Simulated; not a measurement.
Relaxed HgSe (zinc blende):

```xyz
2
Lattice="0.0000 3.1300 3.1300 3.1300 0.0000 3.1300 3.1300 3.1300 0.0000" Properties=species:S:1:pos:R:3 pbc="T T T"
Se     4.6950     4.6950     4.6950
Hg     0.0000     0.0000     0.0000
```

In this cell atom 1 (Se, nearest neighbour Hg at 2.711 Å; its periodic images, 4.4 Å or more away, move with it) is moved by s along Cartesian [110], unit vector (0.707, 0.707, 0.000); all other atoms and the cell stay fixed.

These are PBE (plane waves to 420 eV, PAW, scalar-relativistic) values and carry that method's errors. k mesh 10×10×10 (Γ-centred), Fermi-Dirac smearing 0.05 eV. The energy includes the smearing's −TS. With partly filled bands, energies and forces of such displacements shift with the k mesh and the smearing. At this level the bands of HgSe touch or barely overlap. HgSe was relaxed with its symmetry unable to fall. Spin-orbit coupling is left out, though Hg is heavy. The relaxed volume of HgSe is well above the measured one; the method has no dispersion term. ΔE is measured from the undisplaced structure. The last digit holds for this mesh only.

| s (Å) | ΔE (meV/cell) |
|---|---|
| -0.540 | 542.0 |
| -0.432 | 309.3 |
| -0.324 | 156.7 |
| -0.216 | withheld |
| -0.108 | 15.1 |
| 0.000 | 0.0 |
| 0.108 | 15.1 |
| 0.216 | withheld |
| 0.324 | 156.7 |
| 0.432 | 309.3 |
| 0.540 | 542.0 |

Question: Fit an even polynomial form (powers 2, 4, 6) to the given rows and predict ΔE at s = 0.216.

Answer: Least squares on the 9 given rows: ΔE = (1271)·s² + (2172)·s⁴ + (-530.1)·s⁶, in meV/cell with s in Å; root-mean-square residual 0.09 meV/cell. At 0.216 the fit gives 64.0 meV/cell; the calculation gives 63.9 meV/cell, so the interpolation is off by 0.1 (+0.2 %). The quadratic term alone would give 59.3 meV/cell.

(For displaced atoms, the force is minus the slope of the energy, and its curvature is a force constant, which sets phonon frequencies.)
